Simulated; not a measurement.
Formation energies at 0 K from LDA (plane waves, PAW), against the elements in the same set-up, with no fitted corrections:

```csv
phase,ΔH_f (eV/atom)
"AlNi, CsCl type",-0.704
"Al3Ni2, La2O3 or Ni2Al3 type",-0.662
"AlNi3, Fm-3m (Al on 4b, Ni on 8c, Ni on 4a)",-0.410
```

**Question.** Is AlNi3, Fm-3m (Al on 4b, Ni on 8c, Ni on 4a) stable against these phases and the elements?

**Answer.** The lowest competing mixture is 0.50 AlNi + 0.50 Ni (fractions of atoms) at -0.352 eV/atom, so it lies 58 meV/atom below it and does not decompose into these phases. That does not make it a stable phase: the usual AlNi3, Cu3Au type, is missing from this set, and the Fm-3m cell is mechanically unstable. The full set behind this holds at least three quarters of the ordered compounds of these elements in the selection from the Crystallography Open Database that was checked; others could change the result.

Not the usual ambient phase: AlNi3, Fm-3m (Al on 4b, Ni on 8c, Ni on 4a). Standing as an ambient phase not checked: Al3Ni2, La2O3 or Ni2Al3 type. Perhaps ordered models of mixed-site phases: AlNi3, Fm-3m (Al on 4b, Ni on 8c, Ni on 4a). Unstable against a tetragonal shear at this level (C11 below C12): AlNi3, Fm-3m (Al on 4b, Ni on 8c, Ni on 4a). All cells were relaxed under the symmetry of their starts (and spin orders); stability against distortions was not tested throughout. Rows with no word on spin ran without spin polarisation.

Potentials: the later of the program's two PAW sets.

Formation energies count from the lowest solids of the elements computed at the same level, not from gases.
